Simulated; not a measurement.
A starting guess for WC:

```xyz
2
Lattice="2.9215 0.0000 0.0000 0.0000 2.9215 0.0000 0.0000 0.0000 2.9215" Properties=species:S:1:pos:R:3 pbc="T T T"
W      0.0000     0.0000     0.0000
C      1.4607     1.4607     1.4607
```

### Question
What pressure does PBEsol (plane waves, PAW) find here?

### Answer
-54.7 GPa.

### Question
Cell and atoms are relaxed under the start's symmetry. What changes?

### Answer
The volume shrinks by 20.6 % and the energy changes by -540 meV/atom; space group Pm-3m. Structure at the end of this first relaxation, on a coarse k-mesh:
```xyz
2
Lattice="2.7054 0.0000 0.0000 0.0000 2.7054 0.0000 0.0000 0.0000 2.7054" Properties=species:S:1:pos:R:3 pbc="T T T"
W      0.0000     0.0000     0.0000
C      1.3527     1.3527     1.3527
```

The cell is a constructed one: a structure type filled with these elements; neither database checked (COD, Materials Project) lists it. It is not the phase usual at ambient conditions (space group No. 187). The cell was relaxed with PBEsol under the symmetry of its start; its stability against distortions is not shown here. The run is not spin-polarised. Spin–orbit coupling is left out wherever it is not named.

Potentials: the earlier of the program's two PAW sets. The files were generated under PBE; for other functionals the program regenerates the frozen cores, and for LDA and PBEsol the local potential too.
